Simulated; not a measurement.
How hard is it to compress?

Bulk modulus and its pressure derivative give the pressure that a small compression needs; a soft, simple solid makes a sensitive pressure gauge, a stiff one a good anvil or seat.

The reference row is Si. Hydrostatic compression by 5 % of the volume (V₀/V = 1.0526), no change of phase.

Data:

Levels of theory: B₀, B₀′: r²SCAN, Birch–Murnaghan fit of energy against volume; volume per atom: r²SCAN, relaxed cell.

Working rules: linear estimate = B₀ × compression; P = (B₀/B₀′)[(V₀/V)^B₀′ − 1]; modulus under load = B₀ + B₀′P; relative pressure = P/P_ref.

```csv
crystal,B₀ (GPa),B₀′,V (Å³/atom),linear estimate (GPa),Murnaghan pressure (GPa),modulus there (GPa),pressure (relative)
"LaRu2Si2 (I4/mmm, tI10)",118,6.1,17.88,5.9,7.102,161,1.28
"YOs2Si2 (I4/mmm, tI10)",173,5.2,16.69,8.7,10.16,226,1.83
"Si (diamond type), reference",96.8,4.2,20.17,4.8,5.537,120,1.00
"Sc2BC2 (I4/mmm, tI10)",146,4.0,11.84,7.3,8.307,179,1.50
```

Runs started from generated or typed cells of the structure named: Si. Whether these are the forms stable at ambient conditions was not checked: LaRu2Si2 (I4/mmm, tI10); YOs2Si2 (I4/mmm, tI10); Sc2BC2 (I4/mmm, tI10). Spin–orbit coupling is left out unless named.

Worked example:

The steps for YOs2Si2 (I4/mmm, tI10):

1. linear estimate: 173 × 5/100 = 8.7 GPa
2. P = (173/5.2) × (1.0526^5.2 − 1) = 10.16 GPa
3. modulus there: 173 + 5.2 × 10.16 = 226 GPa
4. relative pressure: 10.16/5.537 = 1.83

Result:

Ranking by relative pressure, highest first: YOs2Si2 (I4/mmm, tI10) (1.83 ± 0.094), Sc2BC2 (I4/mmm, tI10) (1.50 ± 0.077), LaRu2Si2 (I4/mmm, tI10) (1.28 ± 0.066), Si (1.00 ± 0.051). The ± follows from allowances picked for this note (B₀ 5 %, B₀′ 0.4), carried to first order and added in quadrature, each row's own inputs moving alone; ≈ joins neighbours closer than their two ± added in quadrature.

Caveats:

B₀′ is the least certain number of such a fit, often by half a unit. Where several phases of a formula are at hand, those over 0.1 eV/atom above the lowest were not drawn (by r²SCAN where it compared them, else by the largest value; a layered or molecular lowest phase counts only with a dispersion term); other phases could lie lower still. Rows are perfect crystals in the structures named, stable or not; films, defects and interfaces will differ. The rows are a sample and no shortlist: familiar crystals first, some related and some not, whatever their agreement with measurement; tables with many equal figures were not kept. Limits of the draw: no layered crystals, B₀′ of 2 to 8; no unfamiliar magnets, and cubic perovskites only if shown or known to be stable. As a rule kept out of such tables: 4f compounds, open-shell compounds run without a Hubbard term, cells found unstable in the tests at hand, cells close to a higher symmetry, and runs set to a pressure or over 12 % in volume from the crystal's fullest run.
